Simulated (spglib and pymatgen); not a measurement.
Space group P-3m1 (No. 164); a = b = 3.321 Å, c = 36.044 Å, α = β = 90.00°, γ = 120.00°

| atom | site | symmetry | x | y | z |
|---|---|---|---|---|---|
| Mo | 2d | 3m. | 0.3333 | 0.6667 | 0.0944 |
| Mo | 2d | 3m. | 0.6667 | 0.3333 | 0.2825 |
| Se | 2d | 3m. | 0.6667 | 0.3333 | 0.0485 |
| Se | 2d | 3m. | 0.3333 | 0.6667 | 0.3284 |
| Se | 2d | 3m. | 0.3333 | 0.6667 | 0.2366 |
| Se | 2d | 3m. | 0.6667 | 0.3333 | 0.1403 |

Which lines does a powder of this crystal give with Cu Kα radiation (λ = 1.54184 Å)?

Simulated powder pattern, Cu Kα, λ = 1.54184 Å (kinematic, ideal powder, no thermal factors, no anomalous dispersion; the 30 strongest lines at most, above 1 %, up to 2θ = 90°):

```json
[
 {"2θ (°)": "2.45", "d (Å)": "36.045", "I/Imax (%)": "100", "hkl": "(0001)"},
 {"2θ (°)": "4.90", "d (Å)": "18.022", "I/Imax (%)": "16", "hkl": "(0002)"},
 {"2θ (°)": "7.36", "d (Å)": "12.015", "I/Imax (%)": "2.4", "hkl": "(0003)"},
 {"2θ (°)": "12.28", "d (Å)": "7.209", "I/Imax (%)": "7.0", "hkl": "(0005)"},
 {"2θ (°)": "31.09", "d (Å)": "2.876", "I/Imax (%)": "3.2", "hkl": "(1 0 -1 0)"},
 {"2θ (°)": "37.08", "d (Å)": "2.424", "I/Imax (%)": "7.4", "hkl": "(0 1 -1 8)+(1 0 -1 8)"},
 {"2θ (°)": "45.44", "d (Å)": "1.996", "I/Imax (%)": "4.5", "hkl": "(1 0 -1 13)+(0 1 -1 13)"},
 {"2θ (°)": "47.39", "d (Å)": "1.918", "I/Imax (%)": "1.2", "hkl": "(0 1 -1 14)+(1 0 -1 14)"},
 {"2θ (°)": "55.32", "d (Å)": "1.661", "I/Imax (%)": "2.4", "hkl": "(1 1 -2 0)"},
 {"2θ (°)": "68.49", "d (Å)": "1.370", "I/Imax (%)": "1.2", "hkl": "(2 0 -2 8)+(0 2 -2 8)"},
 {"2θ (°)": "74.30", "d (Å)": "1.277", "I/Imax (%)": "1.0", "hkl": "(0 2 -2 13)+(2 0 -2 13)"},
 {"2θ (°)": "80.48", "d (Å)": "1.193", "I/Imax (%)": "1.4", "hkl": "(1 1 -2 21)"}
]
```

The structure is the DFT-relaxed one (GGA, GGA+U or r2SCAN) of Materials Project entry mp-1027692. By spglib and pymatgen, symprec 0.01 Å.
